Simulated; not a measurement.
Ag2F:
Space group P-3m1 (No. 164); a = b = 3.046 Å, c = 5.790 Å, α = β = 90.00°, γ = 120.00°

```tsv
atom	site	symmetry	x	y	z
Ag	2d	3m.	0.6667	0.3333	0.3081
F	1a	-3m.	0.0000	0.0000	0.0000
```

Relaxed at zero pressure with PBE (plane waves, PAW).

Q: The volume is raised by 3 % and shape and atoms relax at that volume. What pressure results, and how do the axes share the change?

A: -2.0 GPa; a 1.4 %, b 1.4 %, c 0.1 %; the energy rises by 3 meV/atom.

Q: Give the new structure.

A: 
Space group P-3m1 (No. 164); a = b = 3.0895 Å, c = 5.7961 Å, α = β = 90.00°, γ = 120.00°

```csv
atom,site,symmetry,x,y,z
Ag,2d,3m.,0.6667,0.3333,0.3082
F,1a,-3m.,0.0000,0.0000,0.0000
```

The phase is kept; no other phase was compared at this pressure.

The workflow started from a Materials Project entry (that database holds measured and hypothetical structures alike); the Crystallography Open Database files this formula in space group No. 164, but the cells were not matched. Its standing as an ambient phase is unchecked. The PBE relaxation kept the symmetry of its start; of distortions, only those at the zone centre were tested. The run is not spin-polarised.

Potentials: the later of the program's two PAW sets.
